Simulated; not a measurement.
Si3Ru2:
```yaml
crystal:
  lattice:
    - [11.08455, 0.00000, 0.00000]
    - [0.00000, 8.94604, 0.00000]
    - [0.00000, 0.00000, 5.53672]
  atoms:
    - { symbol: Si, position: [0.36722, 0.10282, 0.60354] }
    - { symbol: Si, position: [0.63278, 0.89718, 0.39646] }
    - { symbol: Si, position: [0.13278, 0.39718, 0.10354] }
    - { symbol: Si, position: [0.86722, 0.60282, 0.89646] }
    - { symbol: Si, position: [0.86722, 0.39718, 0.39646] }
    - { symbol: Si, position: [0.13278, 0.60282, 0.60354] }
    - { symbol: Si, position: [0.63278, 0.10282, 0.89646] }
    - { symbol: Si, position: [0.36722, 0.89718, 0.10354] }
    - { symbol: Si, position: [0.17921, 0.06312, 0.91321] }
    - { symbol: Si, position: [0.82079, 0.93688, 0.08679] }
    - { symbol: Si, position: [0.32079, 0.43688, 0.41321] }
    - { symbol: Si, position: [0.67921, 0.56312, 0.58679] }
    - { symbol: Si, position: [0.67921, 0.43688, 0.08679] }
    - { symbol: Si, position: [0.32079, 0.56312, 0.91321] }
    - { symbol: Si, position: [0.82079, 0.06312, 0.58679] }
    - { symbol: Si, position: [0.17921, 0.93688, 0.41321] }
    - { symbol: Si, position: [0.42611, 0.70615, 0.55724] }
    - { symbol: Si, position: [0.57389, 0.29385, 0.44276] }
    - { symbol: Si, position: [0.07389, 0.79385, 0.05724] }
    - { symbol: Si, position: [0.92611, 0.20615, 0.94276] }
    - { symbol: Si, position: [0.92611, 0.79385, 0.44276] }
    - { symbol: Si, position: [0.07389, 0.20615, 0.55724] }
    - { symbol: Si, position: [0.57389, 0.70615, 0.94276] }
    - { symbol: Si, position: [0.42611, 0.29385, 0.05724] }
    - { symbol: Ru, position: [0.50000, 0.92384, 0.75000] }
    - { symbol: Ru, position: [0.50000, 0.07616, 0.25000] }
    - { symbol: Ru, position: [0.00000, 0.57616, 0.25000] }
    - { symbol: Ru, position: [0.00000, 0.42384, 0.75000] }
    - { symbol: Ru, position: [0.50000, 0.46008, 0.75000] }
    - { symbol: Ru, position: [0.50000, 0.53992, 0.25000] }
    - { symbol: Ru, position: [0.00000, 0.03992, 0.25000] }
    - { symbol: Ru, position: [0.00000, 0.96008, 0.75000] }
    - { symbol: Ru, position: [0.25435, 0.31230, 0.76288] }
    - { symbol: Ru, position: [0.74565, 0.68770, 0.23712] }
    - { symbol: Ru, position: [0.24565, 0.18770, 0.26288] }
    - { symbol: Ru, position: [0.75435, 0.81230, 0.73712] }
    - { symbol: Ru, position: [0.75435, 0.18770, 0.23712] }
    - { symbol: Ru, position: [0.24565, 0.81230, 0.76288] }
    - { symbol: Ru, position: [0.74565, 0.31230, 0.73712] }
    - { symbol: Ru, position: [0.25435, 0.68770, 0.26288] }
```

Relaxed with r²SCAN. Special points in fractions of this cell's reciprocal vectors: Γ (0.000, 0.000, 0.000); X (0.500, 0.000, 0.000); S (0.500, 0.500, 0.000); Y (0.000, 0.500, 0.000); Z (0.000, 0.000, 0.500); U (0.500, 0.000, 0.500); R (0.500, 0.500, 0.500); T (0.000, 0.500, 0.500).

### Question
List the band energies nearest the valence-band maximum at these points for DFT-r²SCAN with PAW potentials.

### Answer
In eV from the valence-band maximum; about four levels below and three above (degenerate sets whole), none deeper than 8.9 eV; points with the same levels are listed once.

```csv
k,below,above
Γ,-0.58 -0.57 -0.53 0.00,0.66 0.78 0.96
X,-0.66 -0.66 -0.39 -0.39,0.73 0.73 1.02 1.02
S,-0.87 -0.87 -0.60 -0.60,0.91 0.91 1.07 1.07
Y,-0.97 -0.97 -0.64 -0.64,0.85 0.85 1.09 1.09
Z,-0.77 -0.77 -0.52 -0.52,1.29 1.29 1.35 1.35
U,-0.75 -0.75 -0.75 -0.75,1.51 1.51 1.51 1.51
R,-0.82 -0.82 -0.82 -0.82,1.46 1.46 1.46 1.46
T,-0.81 -0.81 -0.81 -0.81,1.31 1.31 1.31 1.31
```

Space group Pbcn. The first step of the workflow began from a Materials Project structure, measured or hypothetical; the Crystallography Open Database files this formula in space group No. 60, but the cells were not matched. Its standing as an ambient phase is unchecked. The r²SCAN relaxation kept the symmetry of its start; its stability against distortions is not shown here. The run is not spin-polarised. Spin–orbit coupling is left out wherever it is not named.

Potentials: the later of the program's two PAW sets.
